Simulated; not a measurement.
Input and command of a calculation (plane waves; scalar-relativistic PAW potentials unless the input names others):

```yaml
crystal:
  lattice:
    - [2.9725091179, 0.0, 0.0]
    - [-1.4862545589, 2.5742684091, 0.0]
    - [0.0, 0.0, 8.2289287298]
  atoms:
    - { symbol: Li, position: [0.6666666667, 0.3333333333, 0.3581472438] }
    - { symbol: Li, position: [0.3333333333, 0.6666666667, 0.6418527562] }
    - { symbol: Ag, position: [0.0, 0.0, 0.0] }
    - { symbol: F, position: [0.6666666667, 0.3333333333, 0.7769745603] }
    - { symbol: F, position: [0.3333333333, 0.6666666667, 0.2230254397] }
    - { symbol: F, position: [0.0, 0.0, 0.5] }
basis:
  ecutwfc: 420
kpoints:
  mp_grid: { grid: [12, 12, 4] }
hamiltonian:
  xc: pbe
scf:
  occupations: { method: gaussian, width: 0.02 }
  max_iter: many
output:
  forces: true
  eigenvalues: true
  stress: true
```

```bash
dft run input.yaml --threads 4 --pin off --max-ram 9216MiB --backend cpu --events-out ev --progress --plain --runs-dir out
```

Problem. What is wrong with this input?

Solution. The program refuses it, because of a value of the wrong type (scf.max_iter: not typed → "many"). Without that key it is accepted.

Abridged log:
```
Error: YAML parse error: error: line 21 column 13: invalid u64
  --> <input>:21:13
   |
19 | scf:
20 |   occupations: { method: gaussian, width: 0.02 }
21 |   max_iter: many
   |             ^ invalid u64
22 | output:
23 |   forces: true
   |
```